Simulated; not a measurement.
Unnamed-code input:

Unnamed-code input:
```yaml
crystal:
  lattice:
    - [3.0011919475, -12.4668286846, 0.0]
    - [3.0011919475, 12.4668286846, 0.0]
    - [0.0, 0.0, 5.9949643543]
  atoms:
    - { symbol: La, position: [0.8939518774, 0.1060481226, 0.75] }
    - { symbol: La, position: [0.1060481226, 0.8939518774, 0.25] }
    - { symbol: La, position: [0.3939560467, 0.6060439533, 0.25] }
    - { symbol: La, position: [0.6060439533, 0.3939560467, 0.75] }
    - { symbol: Zn, position: [0.7595422294, 0.7595422294, 0.5] }
    - { symbol: Zn, position: [0.2404577706, 0.2404577706, 0.5] }
    - { symbol: Zn, position: [0.2404577706, 0.2404577706, 0.0] }
    - { symbol: Zn, position: [0.7595422294, 0.7595422294, 0.0] }
    - { symbol: Zn, position: [0.3383471017, 0.6616528983, 0.75] }
    - { symbol: Zn, position: [0.6616528983, 0.3383471017, 0.25] }
    - { symbol: Ge, position: [0.0103438666, 0.4145687859, 0.4622292013] }
    - { symbol: Ge, position: [0.9896561334, 0.5854312141, 0.5377707987] }
    - { symbol: Ge, position: [0.9896561334, 0.5854312141, 0.9622292013] }
    - { symbol: Ge, position: [0.0103438666, 0.4145687859, 0.0377707987] }
    - { symbol: Ge, position: [0.4145687859, 0.0103438666, 0.5377707987] }
    - { symbol: Ge, position: [0.5854312141, 0.9896561334, 0.4622292013] }
    - { symbol: Ge, position: [0.5854312141, 0.9896561334, 0.0377707987] }
    - { symbol: Ge, position: [0.4145687859, 0.0103438666, 0.9622292013] }
    - { symbol: Ge, position: [0.9360381522, 0.0639618478, 0.25] }
    - { symbol: Ge, position: [0.0639618478, 0.9360381522, 0.75] }
    - { symbol: Ge, position: [0.4415745222, 0.5584254778, 0.75] }
    - { symbol: Ge, position: [0.5584254778, 0.4415745222, 0.25] }
kpoints:
  mp_grid: { grid: [7, 7, 7] }
hamiltonian:
  xc: r2scan
  pseudopotentials: { kind: paw }
scf:
  occupations: { method: gaussian, width: 0.05 }
relax:
  f_tol: 0.01
  max_steps: 60
  cell: { stress_tol: 0.008 }
output: { eigenvalues: true }
```

Output (shortened):

```
Relaxation: its limit of steps is 60 (relax.max_steps)
basis.fft_grid_basis auto: the FFT boxes are laid along the combinations [[1, 1, 0], [0, 1, 0], [0, 0, 1]] of the cell's own vectors, 6.002, 12.823 and 5.995 Å …
Pseudopotentials: kind: paw
Pseudopotential: La, paw, valence charge 11
Pseudopotential: Zn, paw, valence charge 12
Pseudopotential: Ge, paw, valence charge 14
Functional definition: r2SCAN
Crystal: 22 atoms, lattice volume = 448.607 Å³
Basis set: ecut = 500 eV, 11363 PW (Γ), FFT grids on a1+a2, a2, a3, exchange–correlation on 180×384×180 points (64 copies of the dense FFT grid, shifted against one another)
Bands: 171, of which v1, the nominal top of the filled ones, is band 142 counted from 1 (141 counted from 0)
Symmetry: 8 space group operations
Space group: Cmcm (ITA 63), of the structure as read, at distance tolerance 7.7e-5 Å
k-points: 64 of 343
PAW frozen core: La, regenerated for the run's functional
PAW frozen core: Zn, regenerated for the run's functional
PAW frozen core: Ge, regenerated for the run's functional
Initial wavefunctions: pseudopotential atomic-orbital guess
Eigensolver: davidson
Functional: x = r2scan, c = r2scan; τ floored in thin density (d = 2e-4 eV/Å³)
all-band conjugate gradients solve this SCF's bands
SCF 1 converged in 13 iterations: F = -96658.263679 eV  dr2 = 2.03e-8
relax step   1: F+E_penalty+E_count = -96658.26367877 eV  Δ(F+E_penalty+E_count) = +0.000e0 eV  max|allowed force component| = 2.836e-2 eV/Å  Δτ_max = 0.0000 Å  P = +0.023 GPa  Ω = 448.607 Å³  (13 SCF iters, dr2 threshold 1.00e-7 eV, accepted)
density extrapolation: transplant  |δρ|_rms = 3.036e-2 e/Å³  SAD shift = 1.905e-2 e/Å³
Crystal: 22 atoms, lattice volume = 448.609 Å³
Basis set: ecut = 500 eV, 11371 PW (Γ), FFT grids on a1+a2, a2, a3, exchange–correlation on 180×384×180 points (64 copies of the dense FFT grid, shifted against one another)
Initial density: handed on by an earlier stage of this run
Initial wavefunctions: those handed on with the density
SCF 2 converged in 8 iterations: F = -96658.264250 eV  dr2 = 8.98e-9
relax step   2: F+E_penalty+E_count = -96658.26424950 eV  Δ(F+E_penalty+E_count) = -5.707e-4 eV  max|allowed force component| = 1.422e-2 eV/Å  Δτ_max = 0.0046 Å  P = +0.001 GPa  Ω = 448.609 Å³  energy of the carried Pulay correction = -5.197e-7 eV  (8 SCF …
density extrapolation: transplant  |δρ|_rms = 3.033e-2 e/Å³  SAD shift = 6.760e-3 e/Å³
Crystal: 22 atoms, lattice volume = 448.608 Å³
SCF 3 converged in 8 iterations: F = -96658.264335 eV  dr2 = 2.12e-9
relax step   3: F+E_penalty+E_count = -96658.26433520 eV  Δ(F+E_penalty+E_count) = -8.570e-5 eV  max|allowed force component| = 1.522e-3 eV/Å  Δτ_max = 0.0018 Å  P = -0.002 GPa  Ω = 448.608 Å³  energy of the carried Pulay correction = -1.178e-7 eV  (8 SCF …
density extrapolation: transplant  |δρ|_rms = 3.033e-2 e/Å³  SAD shift = 1.124e-3 e/Å³
Crystal: 22 atoms, lattice volume = 448.597 Å³
SCF 4 converged in 7 iterations: F = -96658.264345 eV  dr2 = 4.73e-10
relax step   4: F+E_penalty+E_count = -96658.26434518 eV  Δ(F+E_penalty+E_count) = -9.982e-6 eV  max|allowed force component| = 8.912e-4 eV/Å  Δτ_max = 0.0002 Å  P = +0.001 GPa  Ω = 448.597 Å³  energy of the carried Pulay correction = +3.278e-6 eV  (7 SCF …
Crystal: 22 atoms, lattice volume = 448.597 Å³
Initial wavefunctions: pseudopotential atomic-orbital guess (no wavefunctions were taken with the density)
SCF 5 converged in 7 iterations: F = -96658.264334 eV  dr2 = 2.12e-12
relax step   5: F+E_penalty+E_count = -96658.26433366 eV  Δ(F+E_penalty+E_count) = +1.152e-5 eV  max|allowed force component| = 8.911e-4 eV/Å  Δτ_max = 0.0000 Å  P = +0.001 GPa  Ω = 448.597 Å³  stress off target by 4.78e-3 GPa  SCF on the basis re-selected at …
SCF converged after 7 iterations
Stability not checked: this state was not tested for a lower state beside it, because too few of the mixer's solves of this state at the end of the SCF gave a …
Free energy (F): -96658.264334 eV
Harris-Foulkes:  -96658.264334 eV  (|F-HF|=2.91e-11)
Internal energy: -96658.257859 eV  (E = F + TS)
E sigma→0 (E₀):  -96658.261096 eV
Entropy (-TS):   -0.006475 eV (-0.294 meV/atom)
Fermi energy:    11.497006 eV
--- Per-component energies (eV) ---
  E_band       = -1264.977386
  E_kinetic    = 2889.399159
  E_local      = -39487.490830  (includes V_loc(G=0)·N_el)
  E_nonlocal   = 9094.429438
  E_hartree    = 17254.019421
  E_xc         = -2111.935327
  E_vxc        = -1792.772622  (∫ρ·V_xc dr)
  E_paw        = -57233.039495  (= ΣΔE_a)
  E_vpaw       = -6573.606990  (= ΣTr[D̂ρ^β])
  E_aug_tail   = -0.000120  (compensation charges beyond the density's cutoff)
  E_vtau       = 97.025682  (kinetic-family band-sum trace: ∫τ·v_τ [+ j·A + Jᵃ·Aᵃ] dr)
  E_ewald      = -27049.789253
  E_core_change = -13.850852  (= ΣΔE_core)
  E_smearing   = -0.006475  (= −TS)
  E_closure    =  0.000000  (closes the sum)
  Σ components = -96658.264334   (vs F -96658.264334, Δ=0.00e0)
--- Forces (eV/Å), atoms counted from 1 ---
  atom   1  La     0.00000000     0.00012704     0.00000000
  atom   2  La     0.00000000    -0.00012704     0.00000000
  atom   3  La     0.00000000    -0.00017139     0.00000000
  atom   4  La     0.00000000     0.00017139     0.00000000
  atom   5  Zn    -0.00015773     0.00000000     0.00000000
  atom   6  Zn     0.00015773     0.00000000     0.00000000
  atom   7  Zn     0.00015773     0.00000000     0.00000000
  atom   8  Zn    -0.00015773     0.00000000     0.00000000
  atom   9  Zn     0.00000000    -0.00008567     0.00000000
  atom  10  Zn     0.00000000     0.00008567     0.00000000
  atom  11  Ge     0.00022757    -0.00008518    -0.00089106
  atom  12  Ge    -0.00022757     0.00008518     0.00089106
  atom  13  Ge    -0.00022757     0.00008518    -0.00089106
  atom  14  Ge     0.00022757    -0.00008518     0.00089106
  atom  15  Ge     0.00022757     0.00008518     0.00089106
  atom  16  Ge    -0.00022757    -0.00008518    -0.00089106
  atom  17  Ge    -0.00022757    -0.00008518     0.00089106
  atom  18  Ge     0.00022757     0.00008518    -0.00089106
  atom  19  Ge     0.00000000    -0.00007104     0.00000000
  atom  20  Ge     0.00000000     0.00007104     0.00000000
  atom  21  Ge     0.00000000     0.00056333     0.00000000
  atom  22  Ge     0.00000000    -0.00056333     0.00000000
  max |Σ_I F_I| component: 1.73e-18 eV/Å
--- Stress (GPa, compression-positive) ---
        0.004784       0.000000       0.000000
        0.000000       0.000211       0.000000
        0.000000       0.000000      -0.002989
  P = ⅓ Tr σ = 0.0007 GPa (0.007 kbar)
  The stress holds the Pulay correction. Without it, at fixed plane waves, as pw.x and ABINIT print it: P = -0.0489 GPa
  The stress includes an estimate of the error left by incomplete SCF convergence (largest component 0.0000 GPa).
--- Band table (eV; the first three rows and the last of 64) ---
  k-point 0: bands = ["-22.5210", "-22.5206", "-22.4838", "-22.4838", "-13.8680", "-13.8615", "-13.8506", "-13.8422", "-13.8400", "-13.7916", "-13.7909", "-13.7809", "-13.7775", "-13.7600", "-13.7571", "-13.7482", "-13.7291", "-13.7274", "-13.7072", …
  k-point 1: bands = ["-22.5193", "-22.5189", "-22.4854", "-22.4853", "-13.8659", "-13.8600", "-13.8495", "-13.8404", "-13.8389", "-13.7903", "-13.7898", "-13.7823", "-13.7769", "-13.7590", "-13.7583", "-13.7476", "-13.7281", "-13.7227", "-13.7080", …
  k-point 2: bands = ["-22.5147", "-22.5143", "-22.4897", "-22.4897", "-13.8614", "-13.8570", "-13.8463", "-13.8411", "-13.8297", "-13.7899", "-13.7874", "-13.7874", "-13.7742", "-13.7578", "-13.7539", "-13.7451", "-13.7297", "-13.7180", "-13.7156", …
  k-point 63: bands = ["-22.5090", "-22.5089", "-22.4950", "-22.4950", "-13.8573", "-13.8556", "-13.8428", "-13.8415", "-13.8167", "-13.8025", "-13.7852", "-13.7850", "-13.7683", "-13.7611", "-13.7425", "-13.7385", "-13.7306", "-13.7284", "-13.7277", …
  band table: 171 of 171 bands, residual norms ≤ 1.0e-3 eV
--- Relaxed structure (4 steps of the walk, 4 accepted, 1 SCFs on fresh bases) ---
  F+E_penalty+E_count = -96658.26433366 eV   max|allowed force component| = 8.911e-4 eV/Å   (the final SCF, on the basis selected at the relaxed cell)
to start a new deck from the relaxed geometry:
  cell:  # Å, volume = 448.5967 Å³
    - [3.0031266406794144, -12.462644353912586, 0.0]
    - [3.0031266406794144, 12.462644353912586, 0.0]
    - [0.0, 0.0, 5.992972220086208]
  atoms:
    - { symbol: La, position: [0.8939480015824801, 0.10605199841751994, 0.75] }
    - { symbol: La, position: [0.10605199841751994, 0.8939480015824801, 0.25] }
    - { symbol: La, position: [0.3940634902857782, 0.6059365097142221, 0.25] }
    - { symbol: La, position: [0.6059365097142221, 0.3940634902857782, 0.75] }
    - { symbol: Zn, position: [0.7596690009577451, 0.7596690009577451, 0.5] }
    - { symbol: Zn, position: [0.240330999042255, 0.240330999042255, 0.5] }
    - { symbol: Zn, position: [0.240330999042255, 0.240330999042255, 0.0] }
    - { symbol: Zn, position: [0.7596690009577451, 0.7596690009577451, 0.0] }
    - { symbol: Zn, position: [0.33843173106836344, 0.6615682689316364, 0.75] }
    - { symbol: Zn, position: [0.6615682689316364, 0.33843173106836344, 0.25] }
    - { symbol: Ge, position: [0.010870977336605747, 0.4150062970967085, 0.4625500643113243] }
    - { symbol: Ge, position: [0.9891290226633942, 0.5849937029032914, 0.5374499356886758] }
    - { symbol: Ge, position: [0.9891290226633942, 0.5849937029032914, 0.9625500643113242] }
    - { symbol: Ge, position: [0.010870977336605747, 0.4150062970967085, 0.03744993568867578] }
    - { symbol: Ge, position: [0.4150062970967085, 0.010870977336605747, 0.5374499356886758] }
    - { symbol: Ge, position: [0.5849937029032914, 0.9891290226633942, 0.4625500643113243] }
    - { symbol: Ge, position: [0.5849937029032914, 0.9891290226633942, 0.03744993568867578] }
    - { symbol: Ge, position: [0.4150062970967085, 0.010870977336605747, 0.9625500643113242] }
    - { symbol: Ge, position: [0.9359921624392182, 0.06400783756078177, 0.25] }
    - { symbol: Ge, position: [0.06400783756078177, 0.9359921624392182, 0.75] }
    - { symbol: Ge, position: [0.44166398199250695, 0.558336018007493, 0.75] }
    - { symbol: Ge, position: [0.558336018007493, 0.44166398199250695, 0.25] }
```

Cost: around 70 core-minutes (rough) on shared cores.

The workflow started from a Materials Project entry (that database holds measured and hypothetical structures alike); the Crystallography Open Database files this formula in space group No. 63, but the cells were not matched. Whether it is the stable phase at ambient conditions was not checked. The r²SCAN relaxation kept the symmetry of its start; whether a distortion lowers the energy is not shown. Scalar-relativistic: spin–orbit coupling is off unless named, which matters more the heavier the elements.

Potentials: the later of the program's two PAW sets.

The unnamed code is a plane-wave DFT program.
